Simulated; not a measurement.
# Li2Pt, vacancy hop by nudged elastic band

The input file (plane waves):

```yaml
crystal:
  lattice:
    - [8.395946, 5.8e-07, 0.0]
    - [-4.1979735, 7.27110971, 0.0]
    - [0.0, 0.0, 5.307438]
  atoms:
    - { symbol: Li, position: [0.32773623, 0.1637278, 0.24682995] }
    - { symbol: Pt, position: [0.00209598, -0.0009157, -0.0075099] }
    - { symbol: Li, position: [0.16884988, 0.33575475, 0.74878811] }
    - { symbol: Li, position: [0.33083642, 0.16530133, 0.74391783] }
    - { symbol: Pt, position: [-0.00280352, 0.00091424, 0.49371117] }
    - { symbol: Li, position: [0.16846143, 0.835732, 0.25383044] }
    - { symbol: Li, position: [0.32997818, 0.66497901, 0.24958203] }
    - { symbol: Pt, position: [0.00184074, 0.50268083, -0.00533118] }
    - { symbol: Li, position: [0.17007966, 0.83072644, 0.75390208] }
    - { symbol: Li, position: [0.33041229, 0.66355722, 0.7543195] }
    - { symbol: Pt, position: [0.00152902, 0.49975612, 0.51438278] }
    - { symbol: Li, position: [0.66721754, 0.33764167, 0.249084] }
    - { symbol: Li, position: [0.83646692, 0.16405489, 0.24598313] }
    - { symbol: Pt, position: [0.50123865, -0.00166675, -0.00013586] }
    - { symbol: Li, position: [0.66230212, 0.33208701, 0.74582652] }
    - { symbol: Li, position: [0.8304497, 0.16743424, 0.74878495] }
    - { symbol: Pt, position: [0.50317521, -0.00182524, 0.50329971] }
    - { symbol: Li, position: [0.66727762, 0.83108244, 0.25452591] }
    - { symbol: Li, position: [0.83266878, 0.66931487, 0.25495425] }
    - { symbol: Pt, position: [0.50249499, 0.50223153, 0.0014247] }
    - { symbol: Li, position: [0.66431133, 0.83245242, 0.74817188] }
    - { symbol: Li, position: [0.83037718, 0.66290028, 0.74800645] }
    - { symbol: Pt, position: [0.4975646, 0.49793688, 0.5010118] }
kpoints:
  mp_grid: { grid: [2, 2, 3] }
magnetization:
  spin_polarized: false
scf:
  occupations: { method: gaussian, width: 0.1 }
hamiltonian:
  pseudopotentials: { kind: paw }
  xc: pbe
basis:
  ecutwfc: 420
neb:
  images: 5
  relax_end_points: true
  climbing: true
  f_tol: 0.05
  max_iterations: 40
  order_check: false
  final_atoms:
    - { symbol: Li, position: [0.32773623, 0.1637278, 0.24682995] }
    - { symbol: Pt, position: [0.00209598, -0.0009157, -0.0075099] }
    - { symbol: Li, position: [0.16884988, 0.33575475, 0.74878811] }
    - { symbol: Li, position: [0.33083642, 0.16530133, 0.74391783] }
    - { symbol: Pt, position: [-0.00280352, 0.00091424, 0.49371117] }
    - { symbol: Li, position: [0.16846143, 0.835732, 0.25383044] }
    - { symbol: Li, position: [0.32997818, 0.66497901, 0.24958203] }
    - { symbol: Pt, position: [0.00184074, 0.50268083, -0.00533118] }
    - { symbol: Li, position: [0.17007966, 0.83072644, 0.75390208] }
    - { symbol: Li, position: [0.33041229, 0.66355722, 0.7543195] }
    - { symbol: Pt, position: [0.00152902, 0.49975612, 0.51438278] }
    - { symbol: Li, position: [0.66721754, 0.33764167, 0.249084] }
    - { symbol: Li, position: [1.16551608, 0.33049384, 0.24349415] }
    - { symbol: Pt, position: [0.50123865, -0.00166675, -0.00013586] }
    - { symbol: Li, position: [0.66230212, 0.33208701, 0.74582652] }
    - { symbol: Li, position: [0.8304497, 0.16743424, 0.74878495] }
    - { symbol: Pt, position: [0.50317521, -0.00182524, 0.50329971] }
    - { symbol: Li, position: [0.66727762, 0.83108244, 0.25452591] }
    - { symbol: Li, position: [0.83266878, 0.66931487, 0.25495425] }
    - { symbol: Pt, position: [0.50249499, 0.50223153, 0.0014247] }
    - { symbol: Li, position: [0.66431133, 0.83245242, 0.74817188] }
    - { symbol: Li, position: [0.83037718, 0.66290028, 0.74800645] }
    - { symbol: Pt, position: [0.4975646, 0.49793688, 0.5010118] }
```

The command:

```bash
dft run input.yaml --threads 4 --pin off --max-ram 8192MiB --backend cpu --events-out ev --progress --plain --runs-dir out
```

Origin of the cell: a database entry, scaled a little.

The cell is 2×2×2 cells of Li2Pt with one Li taken out; atom 13 (Li) hops into the empty site, 2.39 Å away before the end points are relaxed. All atoms were shaken by about 0.02 Å first.

Output (shortened):

```
SCF iter   1: F=—  HF=-103266.701614 eV  Δρ=6.10e-3  dr2=2.55e-1  defer=40
SCF iter   2: F=—  HF=-103266.665987 eV  Δρ=2.77e-3  dr2=6.55e-2  defer=44
SCF iter   3: F=—  HF=-103266.654145 eV  Δρ=8.17e-4  dr2=3.02e-3  defer=44
[… 2 lines left out …]
SCF iter   6: F=—  HF=-103266.652907 eV  Δρ=2.56e-5  dr2=3.23e-6  defer=44
SCF iter   7: F=—  HF=-103266.652907 eV  Δρ=8.25e-6  dr2=4.33e-7  defer=44
SCF iter   8: F=-103266.652907 eV  HF=-103266.652907 eV  Δρ=4.00e-6  dr2=8.25e-8
NEB iter   1: max|band force component| = 8.556e-2 eV/Å  barrier→ = 0.0228 eV  barrier← = 0.0228 eV  CI = image 3  Δτ_max = 0.0305 Å  (63 SCF iters)
NEB iter   2: max|band force component| = 4.132e-2 eV/Å  barrier→ = 0.0140 eV  barrier← = 0.0140 eV  CI = image 3  Δτ_max = 0.0088 Å  (30 SCF iters)
NEB iter   3: max|band force component| = 3.753e-2 eV/Å  barrier→ = 0.0120 eV  barrier← = 0.0120 eV  CI = image 3  Δτ_max = 0.0000 Å  (6 SCF iters)
--- NEB band (7 images, 3 band iterations, 99 SCF iterations, 72 more in tests of the images' electronic states and relaxations of end points) ---
  forward barrier  = 0.012032 eV
  backward barrier = 0.012030 eV
  lagrangian_above_aufbau_ev (what the smearing adds, to first order; not taken off the barriers): saddle image -0.015753 eV, end points -0.016714 and -0.016696 eV
  climbing image's point = of an order that was not read
  energies are F+E_penalty+E_count in eV, relative to image 0
  image     s (Å)  Δ vs image 0  max|band force component| (eV/Å)
      0    0.0000      0.000000                                 —
      1    0.2690      0.004575                          2.347e-2
      2    0.5381      0.011223                          3.753e-2
  *   3    0.8080      0.012032                          3.479e-3
      4    1.0775      0.011243                          3.750e-2
      5    1.3465      0.004603                          2.352e-2
      6    1.6155      0.000002                                 —
```

The converged band:

```csv
image,path over all atoms (Å),ΔF (eV),Li x,y,z (Å)
0,0.00,0.000,6.78,1.49,1.33
1,0.27,0.005,6.97,1.60,1.33
2,0.54,0.011,7.15,1.70,1.33
3,0.81,0.012,7.34,1.81,1.33
4,1.08,0.011,7.53,1.92,1.33
5,1.35,0.005,7.72,2.03,1.33
6,1.62,0.000,7.91,2.14,1.33
```

Highest image (3), forces in eV/Å:

```xyz
23
Lattice="8.396 0.000 0.000 -4.198 7.271 0.000 0.000 0.000 5.307" Properties=species:S:1:pos:R:3:forces:R:3 pbc="T T T" image=3
Li    1.870    1.394    1.326    0.003   -0.001    0.000
Pt    0.039   -0.074   -0.009   -0.001    0.002    0.000
Li    0.029    2.438    3.980    0.000    0.000    0.000
Li    2.119    1.194    3.979    0.002   -0.001    0.000
Pt    0.039   -0.074    2.660   -0.001    0.002    0.000
Li   -2.051    6.085    1.326   -0.003   -0.002    0.000
Li    0.045    4.554    1.326    0.000    0.003    0.000
Pt   -2.142    3.703   -0.009    0.001   -0.002    0.000
Li   -2.096    6.059    3.980    0.002    0.001    0.000
Li   -0.003    4.870    3.980    0.000    0.002    0.000
Pt   -2.142    3.703    2.661    0.001   -0.002    0.000
Li    4.423    2.235    1.326   -0.003    0.001    0.000
Li    7.344    1.814    1.326    0.000    0.000    0.000
Pt    4.144   -0.033    0.001    0.000    0.000    0.000
Li    4.174    2.434    3.980   -0.002    0.001    0.000
Li    6.264    1.191    3.980    0.000    0.000    0.000
Pt    4.144   -0.034    2.651    0.000    0.000    0.000
Li    2.050    6.345    1.326    0.000   -0.003    0.000
Li    4.146    4.815    1.326    0.003    0.002    0.000
Pt    2.149    3.662    0.001    0.000    0.000    0.000
Li    2.098    6.030    3.980    0.000   -0.002    0.000
Li    4.191    4.841    3.979   -0.002   -0.001    0.000
Pt    2.149    3.662    2.651    0.000    0.000    0.000
```

Barrier of this path: 0.01 eV forwards, 0.01 eV backwards, after 3 band iterations.

Caveats: no moments, though an odd count or open d shells may carry them; no spin-orbit coupling, though heavy elements are present; the k mesh is coarse if the cell is a metal; a small cell with a neutral vacancy and no spin, whose shape can make like sites unlike; the cell is held at a rescaled volume, and strain moves barriers; the hop was drawn among near neighbours and need not be the easiest path; few images and a loose tolerance, and neither the top nor the ends were tested for their order.

The run took 100 s on 4 threads of AMD EPYC 9R14 (Zen 4), with other jobs on the host, peak memory 2.2 GiB, from the program's own first density.
